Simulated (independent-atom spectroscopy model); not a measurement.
Angle-resolved photoemission from 6.3 nm CoSi₂ on Al₂O₃

Model calculation of the angle-resolved photoelectron peak ratio of a uniform film on a substrate, with effective attenuation lengths from TPP-2M inelastic mean free paths (nominal band gaps) corrected for elastic scattering by the single-scattering albedo, Dirac-Hartree-Slater cross sections, magic-angle geometry in the dipole approximation. Angles are from the surface normal. Film CoSi₂ (4.62 g/cm³) on Al₂O₃ (3.95 g/cm³), photon energy 1486.7 eV, peaks Co 2p3/2 (film) and O 1s (substrate).

Attenuation lengths: 1.25 nm for the film peak in the film, 1.61 nm for the substrate peak in the film and 2.06 nm in the substrate.

The ratio is R = R∞·[1 − exp(−d/(L_f cos θ))]/exp(−d/(L_s cos θ)), with L_f and L_s the first two lengths and R∞ = 0.8818 the ratio of the bulk signals, which holds the third.

| emission angle (°) | film/substrate ratio |
| --- | --- |
| 0 | 44.2 |
| 10 | 47.0 |
| 20 | 57.0 |
| 30 | 81.4 |
| 40 | 147 |
| 45 | 226 |
